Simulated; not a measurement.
**Zr₃TiC₄ and its competing phases**

Computed with DFT PBE, scalar-relativistic, plane waves, PAW. All cells share a 420 eV cutoff and Γ-centred k meshes spaced at most about 0.3 Å⁻¹ (about 0.25 or finer for metals, 2π included). No spin polarisation.

The zero of energy is the elements' standard structures at the same level; no fitted shifts are applied.

All energies are static (0 K, no zero-point motion). The reference form of C is held partly by dispersion forces, which this level lacks.

The competitors are the elements and 10 reference phases of this chemical system (from databases or known types, among them Ti2C, Ti3C2, Ti8C5, TiC, Zr10C9, ZrC, ZrTi, ZrTi2), relaxed at the same level; other known phases may be missing.

The candidate was reached from: Zr and Ti ordered on rock salt sites.

```yaml
crystal:
  lattice:
    - [4.63134, 0.00000, 0.00000]
    - [0.00000, 4.63134, 0.00000]
    - [0.00000, 0.00000, 4.63134]
  atoms:
    - { symbol: Zr, position: [0.50000, 0.00000, 0.50000] }
    - { symbol: Zr, position: [0.00000, 0.50000, 0.50000] }
    - { symbol: Zr, position: [0.50000, 0.50000, 0.00000] }
    - { symbol: Ti, position: [0.00000, 0.00000, 0.00000] }
    - { symbol: C, position: [0.50000, 0.50000, 0.50000] }
    - { symbol: C, position: [0.00000, 0.50000, 0.00000] }
    - { symbol: C, position: [0.50000, 0.00000, 0.00000] }
    - { symbol: C, position: [0.00000, 0.00000, 0.50000] }
```

Task: Is it stable, and against what?

Result: Not stable. Its formation energy is -0.787 eV/atom. The lowest competing mixture at this composition is this:

```tsv
phase	space group	source	share of atoms	ΔE_f (eV/atom)
TiC	Fm-3m (No. 225)	textbook type	0.2500	-0.831
ZrC	Fm-3m (No. 225)	textbook type	0.7500	-0.858
```

The mixture lies at -0.851 eV/atom, and the candidate lies 64 meV/atom above it (65 meV/atom from unrounded values). The candidate matches no cell in the subsets of the Crystallography Open Database and the Materials Project at hand. It is metastable at best. Checks: no imaginary mode on a 2×2×2 q mesh.
